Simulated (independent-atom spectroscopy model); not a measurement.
Calculated for a thin film: kinematic factor at the mean atomic weight, Rutherford cross section in the laboratory frame with L'Ecuyer screening, area = atoms × cross section. Energy loss, isotope splitting and nuclear resonances are left out, resolution is ideal, and atoms about as light as the ion give no peak. Conditions: 2 MeV ⁴He ions, scattering angle 150°.

Problem. Which composition gives this spectrum?

```tsv
energy (keV)	relative intensity
1433	20.5
1850	100.0
```

In this model the signal per atom, relative to the largest, is 0.0744 for the peak at 1433, 1.00 for the peak at 1850.

A. ScIr₃
B. ScIr
C. ScIr₂
D. Sc₁₁Ir₄

Solution. D. Assignments: 1433 Sc, 1850 Ir. Intensity over signal per atom gives Sc 20.5/0.0744 ≈ 280, Ir 100.0/1.00 ≈ 100, in the ratio 11 : 4.
